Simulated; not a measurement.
## Convex hull of As–Au

Computed with DFT PBE, scalar-relativistic, plane waves, PAW. Settings: cutoff 420 eV, Γ-centred meshes spaced at most about 0.3 Å⁻¹, and about 0.25 Å⁻¹ or finer for metals (2π included), Gaussian smearing. No spin polarisation.

Energies over the elements count from the elements' standard structures at the same level, with no fitted energy shifts.

All energies are static (0 K, no zero-point motion). These runs have no spin–orbit coupling, which can matter for Au. The reference form of As is held partly by dispersion forces, which this level lacks.

Database cells and invented structures were relaxed alike (other known phases may be missing); the table has the lowest at each composition. The lowest database cells of As (-0.001) and Au (-0.003) lie slightly below the reference, and the hull starts from those values.

```tsv
phase	lowest structure	reached from	V (Å³/atom)	ΔE_f (eV/atom)	above hull (eV/atom)	gap on mesh (eV)
As3Au	Fm-3m (No. 225)	BiF3 (D0_3) type (Fm-3m)	19.1	0.414	0.416	0.00
As2Au	P4/nmm (No. 129)	Cu2Sb type (P4/nmm)	19.9	0.284	0.286	0.00
AsAu	Fm-3m (No. 225)	close-packed anion layers stacked A, repeated with a shift to B, changed on relaxing	20.0	0.123	0.125	0.00
AsAu2	Fm-3m (No. 225)	fluorite type (Fm-3m)	20.8	0.138	0.140	0.00
AsAu3	Pm-3m (No. 221)	Cu3Au (L1_2) type (Pm-3m)	18.4	0.150	0.152	0.00
```

No compound lies below the elements; the nearest is AsAu at 0.123 eV/atom.

AsAu in this cell would release 125 meV/atom by parting into 50.0 % As + 50.0 % Au (shares of atoms). AsAu2 in this cell would release 140 meV/atom by parting into 33.3 % As + 66.7 % Au (shares of atoms). AsAu3 in this cell would release 152 meV/atom by parting into 25.0 % As + 75.0 % Au (shares of atoms). Some candidate types were left out of the draw beforehand, so a known form may be missing.
